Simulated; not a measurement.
LaScHO2 in space group P4/mmm (No. 123; La on 1d, Sc on 1a, O on 2f, H on 1b) at seven volumes, plane-wave PAW r²SCAN, shape and atoms relaxed at each. One row is withheld.

```
V (Å³/atom)  P (GPa)
-----------  -------
11.663         15.10
12.048          9.24
12.432             ?
12.817          0.00
13.201         -3.62
13.586         -6.70
13.970         -9.33
```

### Question
Fit the shown pressures and predict the withheld one.

### Answer
Third-order Birch–Murnaghan: P = (3/2)B₀(x^(7/2) − x^(5/2))[1 + (3/4)(B′ − 4)(x − 1)] with x = (V₀/V)^(2/3). Least squares on the six rows gives V₀ = 12.817 Å³/atom, B₀ = 130.5 GPa, B′ = 4.32. At V = 12.432, x = 1.0205 and P = 4.25 GPa. The run itself gave 4.25 GPa.

The start of the workflow was typed in or built on a structure type; neither database checked (COD, Materials Project) lists it. Whether it is the stable phase at ambient conditions was not checked. Symmetry was held in the r²SCAN relaxation; whether a distortion lowers the energy is not shown. No spin polarisation was allowed. Scalar-relativistic: spin–orbit coupling is off unless named, which matters more the heavier the elements.

Potentials: the earlier of the program's two PAW sets. The files were generated under PBE; for other functionals the program regenerates the frozen cores, and for LDA and PBEsol the local potential too.
